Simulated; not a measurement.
The elements of this relaxed trial crystal are hidden behind letters.

```
lattice vectors (Å)
   4.3413    0.0000    0.0000
   0.0000    4.3413    0.0000
   0.0000    0.0000    4.3413
fractional positions
X 0.0000 0.0000 0.0000
Z 0.5000 0.0000 0.5000
Z 0.0000 0.5000 0.5000
Z 0.5000 0.5000 0.0000
```

Level of theory: DFT PBE, scalar-relativistic, plane waves, PAW. Plane waves to 420 eV, a 10×10×10 mesh through Γ for the 4-atom cell and 0.10 eV Gaussian smearing; no spin polarisation.

```
Space group                                 : Pm-3m (No. 221)
Conventional cell                           : a = 4.341 Å
Volume per atom                             : 20.46 Å³
Density                                     : 10.12 g/cm³
Energy over the elements                    : −0.12 eV/atom
Gap on the 10×10×10 mesh of the 4-atom cell : 0 eV (a metal)
```

Energies are uncorrected and count from the elements' standard states at the same level.

Task: X is a lanthanide and Z is a d-block element of period 5. Which elements are they?

Result: X = Lu, Z = Ag, so the formula is LuAg3, here in the Cu3Au (L1_2) type. Density times volume gives a mean mass of 10.12 × 20.46/1.6605 = 124.7 u per atom, and this set has 124.6 u. Among the elements that the hints allow, noble gases aside, only these give it. Around Lu lie 12 Ag at 3.07 Å; Ag has 4 Lu at 3.07 Å and 8 Ag at 3.07 Å.

A structure relaxed within its symmetry needn't be a true minimum. Another cell of LuAg3 relaxed alike, in P6_3/mmc, lies 92 meV/atom lower, so this cell isn't the stable form at this level.

Wall times, where recorded: PBE single point (4 atoms), 3.2 s; PBE cell relaxation (2 runs, 4 to 8 atoms), 80 s to 4 min each. They ran on one thread of Intel Xeon Platinum 8175M (Skylake/Cascade Lake). Launch command: `dft run input.yaml --threads 1 --pin off --max-ram 2560MiB --backend cpu --events-out ev --progress --plain --runs-dir out`. Each time covers all that its run computed. The hosts were shared, so the times are rough. The program was a development build.
